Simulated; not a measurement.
Be₂C (fluorite or antifluorite type, Fm-3m), a = b = c = 4.3100 Å, α = β = γ = 90.00°; the cell used has 3 atoms.

Relaxed with PBEsol. Plane-wave PAW PBEsol gives a gap of 1.08 eV.

Q: What gap does HSE06 give on the same cell (PAW)?

A: 1.92 eV, 0.84 eV more. The hybrid was solved on a coarser mesh and at special points; the gap given is the minimum over both.

```json
[
 {"k": "Γ", "v1 PBEsol": "0.00", "c1 PBEsol": "4.12", "v1 HSE06": "(withheld)", "c1 HSE06": "(withheld)"},
 {"k": "X", "v1 PBEsol": "-4.80", "c1 PBEsol": "1.08", "v1 HSE06": "-5.25", "c1 HSE06": "1.92"},
 {"k": "L", "v1 PBEsol": "-1.86", "c1 PBEsol": "4.99", "v1 HSE06": "(withheld)", "c1 HSE06": "(withheld)"},
 {"k": "W", "v1 PBEsol": "-5.96", "c1 PBEsol": "5.67", "v1 HSE06": "(withheld)", "c1 HSE06": "(withheld)"},
 {"k": "K", "v1 PBEsol": "-4.05", "c1 PBEsol": "3.27", "v1 HSE06": "(withheld)", "c1 HSE06": "(withheld)"}
]
```

Q: Top valence (v1) and lowest conduction level (c1) in eV from each method's valence maximum (which need not be a listed point): supply the withheld HSE06 values.

A: 
- Γ, v1 HSE06: 0.00
- Γ, c1 HSE06: 5.17
- K, v1 HSE06: -4.42
- K, c1 HSE06: 4.22
- L, v1 HSE06: -2.04
- L, c1 HSE06: 6.07
- W, v1 HSE06: -6.59
- W, c1 HSE06: 6.80

Cost on shared cores: the PBEsol run (SCF on a 11×11×11 mesh, then bands and DOS) around 9 core-seconds (rough), the HSE06 run (SCF on 8×8×8, then a few points) very roughly 70 core-seconds; the tasks are unlike.

The PBEsol relaxation kept the symmetry of its start.

Potentials: the earlier of the program's two PAW sets. The files were generated under PBE; for other functionals the program regenerates the frozen cores, and for LDA and PBEsol the local potential too.
